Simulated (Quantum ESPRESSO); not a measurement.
```
Cs2LuNaCl6
1.0
    0.00000     5.40942     5.40942
    5.40942     0.00000     5.40942
    5.40942     5.40942     0.00000
Cs Na Lu Cl
2 1 1 6
Direct
  0.75000   0.75000   0.75000
  0.25000   0.25000   0.25000
  0.50000   0.50000   0.50000
  0.00000   0.00000   0.00000
  0.76059   0.23941   0.23941
  0.23941   0.76059   0.76059
  0.23941   0.76059   0.23941
  0.76059   0.23941   0.76059
  0.23941   0.23941   0.76059
  0.76059   0.76059   0.23941
```
The geometry is a computed Materials Project entry, not a measured one. It is Cs2NaLuCl6 in Fm-3m; whether this form has been observed was not checked. Stability against distortions was not tested. Forces on the atoms reach 0.23 eV/Å at this level. The run has no spin polarisation.

A lattice sum over point charges, one formal value an element (Cs +1, Na +1, Lu +3, Cl -1), with no Sternheimer factor, costs far less than a self-consistent run. Taken along the main axis of each site's self-consistent tensor, it gives:

```csv
site,"V along that axis, point charges (a.u.)"
"Cl (atoms 5, 6, 7, 8, 9, 10)",0.045
```

Q: How do the values of PBE PAW (JTH datasets; density from pw.x of a modified build of Quantum ESPRESSO, gradients reconstructed from it by a script) compare?

A: 
| site | Vzz, PAW (a.u.) | PAW over point charges |
|---|---|---|
| Cl | 0.513 | 11 |
  Cores are frozen. Against all-electron runs on small test molecules, this scheme's |Vzz| missed by −3 to −9 % on Cl.
